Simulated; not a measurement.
An input:

Input:
```yaml
crystal:
  lattice:
    - [-2.0985335787, 2.0985335787, 2.0985335787]
    - [2.0985335787, -2.0985335787, 2.0985335787]
    - [2.0985335787, 2.0985335787, -2.0985335787]
  atoms:
    - { symbol: Na, position: [0.0, 0.0, 0.0] }
kpoints:
  mp_grid: { grid: [14, 14, 14] }
  band_path:
    path:
      - [[0.0, 0.0, 0.0], [0.5, -0.5, 0.5], [0.0, 0.0, 0.5], [0.0, 0.0, 0.0], [0.25, 0.25, 0.25], [0.5, -0.5, 0.5]]  # Γ-H-N-Γ-P-H
      - [[0.25, 0.25, 0.25], [0.0, 0.0, 0.5]]  # P-N
    npoints: 18
basis: { xc_grid: 2 }
hamiltonian:
  xc: pbe
  pseudopotentials: { paw: { folder: ./paw }, kind: paw }
scf:
  n_extra_bands: 8
  convergence: { dr2_threshold: 0.0000000001 }
  occupations: { method: gaussian, width: 0.1 }
checkpoint: { write: metal.run }
output:
  forces: true
  stress: true
  eigenvalues: true
  cutoff_correction: 700 eV
  dos:
    e_range: [-15.0, 12.0]
    de: 0.05
    nscf_kmesh: { grid: [21, 21, 21] }
    projected: { site_lists: { cell: [Na] } }
```

How many symmetry operations and irreducible k-points will the run report?

48 operations, 104 of 2744 k-points.

With a cutoff of 420 eV, how many plane waves at Γ?

683.

It took very roughly 13 core-seconds on shared server cores.

Space group Im-3m (bcc (W type)). The PBE relaxation kept the symmetry of its start.

Potentials: the earlier of the program's two PAW sets.

The program is a plane-wave DFT code.
